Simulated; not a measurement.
BaTiO$_{3}$ in space group P6_3/mmc (No. 194; Ba on 2d, Ti on 2a, O on 6h) at seven volumes, the unnamed program at the PBE level (PAW), shape and atoms relaxed at each. One row is withheld.

```json
[
 {"V (Å³/atom)": "13.644", "P (GPa)": "8.87", "gap on the k-mesh (eV)": "1.54"},
 {"V (Å³/atom)": "14.094", "P (GPa)": "?", "gap on the k-mesh (eV)": "?"},
 {"V (Å³/atom)": "14.543", "P (GPa)": "2.46", "gap on the k-mesh (eV)": "1.68"},
 {"V (Å³/atom)": "14.993", "P (GPa)": "0.00", "gap on the k-mesh (eV)": "1.72"},
 {"V (Å³/atom)": "15.443", "P (GPa)": "-2.08", "gap on the k-mesh (eV)": "1.75"},
 {"V (Å³/atom)": "15.893", "P (GPa)": "-3.83", "gap on the k-mesh (eV)": "1.78"},
 {"V (Å³/atom)": "16.343", "P (GPa)": "-5.30", "gap on the k-mesh (eV)": "1.80"}
]
```

Problem. Fit the shown pressures and predict the withheld one.

Solution. P = (3/2)B₀(x^(7/2) − x^(5/2))[1 + (3/4)(B′ − 4)(x − 1)] with x = (V₀/V)^(2/3). Least squares on the six rows gives V₀ = 14.992 Å³/atom, B₀ = 75.3 GPa, B′ = 4.72. At V = 14.094, x = 1.0420 and P = 5.38 GPa. The run itself gave 5.40 GPa.

Problem. Do the same for the gap.

Solution. A parabola in y = ln(V/V₀) gives E_g = 1.72 + (1.4)y + (-6)y² eV; at y = -0.0618 that is 1.61 eV. The run gave 1.62 eV.

A made-up cell: these elements were put on the sites of a structure type; the Crystallography Open Database files this formula in space group No. 194, but the cells were not matched. It is not the phase usual at ambient conditions (space group No. 99). The PBE relaxation kept the symmetry of its start; whether a distortion lowers the energy is not shown. The run is not spin-polarised. Scalar-relativistic: spin–orbit coupling is off unless named, which matters more the heavier the elements.

Potentials: the later of the program's two PAW sets.
